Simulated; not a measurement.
Be2C (fluorite or antifluorite type, Fm-3m) at seven volumes, LDA (plane waves, PAW), scaled uniformly. One row is withheld.

```csv
V (Å³/atom),P (GPa)
5.895,24.09
6.089,14.94
6.283,6.96
6.478,0.00
6.672,-6.09
6.866,?
7.060,-16.08
```

Problem. Fit the shown pressures and predict the withheld one.

Solution. Third-order Birch–Murnaghan: P = (3/2)B₀(x^(7/2) − x^(5/2))[1 + (3/4)(B′ − 4)(x − 1)] with x = (V₀/V)^(2/3). Least squares on the six rows gives V₀ = 6.478 Å³/atom, B₀ = 217.1 GPa, B′ = 3.49. At V = 6.866, x = 0.9620 and P = -11.41 GPa. The run itself gave -11.42 GPa.

Symmetry was held in the LDA relaxation.

Potentials: the earlier of the program's two PAW sets. The files were generated under PBE; for other functionals the program regenerates the frozen cores, and for LDA and PBEsol the local potential too.
